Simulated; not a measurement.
According to DFT-r²SCAN with PAW potentials, ZrO2 in the orthorhombic phase (Pnma; Zr on 4c, O on 4c, O on 4c) relaxes to a = 5.577 Å, b = 3.350 Å, c = 6.498 Å. O on 4c has 4 nearest neighbours from 2.15 Å (tetrahedral). Its formation energy from the elements is -3.63 eV/atom, with no fitted shifts.

It is gapped at this level: 3.45 eV (direct). The valence maximum lies at Γ and the conduction minimum at Γ. The screened hybrid HSE06 puts the gap at 4.44 eV. Gap from r²SCAN with spin–orbit coupling: 3.43 eV. The electron mass is 0.73, 0.91, 12 mₑ (principal values). The hole mass is 0.58, 1.3, 3.1 mₑ (principal values).

An equation-of-state fit gives a bulk modulus of 219 GPa. Bader charges are Zr +2.66, O -1.35 to -1.31 e.

The first step of the workflow began from a Materials Project structure, measured or hypothetical; the Crystallography Open Database copy checked does not list it. It is not the phase usual at ambient conditions (space group No. 14). The cell was relaxed with r²SCAN under the symmetry of its start; its stability against distortions is not shown here. The run is not spin-polarised. The references are the lowest solids computed at this level, not always the standard phases (solids in place of the gases). Spin–orbit coupling is left out wherever it is not named.

Potentials: the later of the program's two PAW sets.
